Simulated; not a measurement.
One stationary structure of P. Calculation: PBE (plane waves to 420 eV, PAW, scalar-relativistic).

```xyz
1
Lattice="2.4498 0.0000 0.0000 0.0000 2.4498 0.0000 0.0000 0.0000 2.4481" Properties=species:S:1:pos:R:3 pbc="T T T"
P      0.0000     0.0000     1.2240
```

### Question
Determine the symmetry and give the standard cell with its independent sites.

### Answer
Space group Pm-3m (No. 221); a = b = c = 2.449 Å, α = β = γ = 90.00°

```json
[
 {"atom": "P", "site": "1a", "symmetry": "m-3m", "x": "0.0000", "y": "0.0000", "z": "0.0000"}
]
```

This is the simple cubic type.

### Question
Give the shortest distances between elements (the closest pairs, up to four, under 3.6 Å).

### Answer
P–P 2.45 Å.

| Property | Value |
|---|---|
| Volume per atom | 14.69 Å³ |
| Density | 3.50 g/cm³ |

No spin polarisation in the result. The relaxed primitive cell holds an odd number of electrons. A magnetic state may lie lower.

The run could not lose the symmetry of its start.

The relaxed structure has the type that P is known to take under pressure; here it was relaxed at zero pressure, from a generated start.
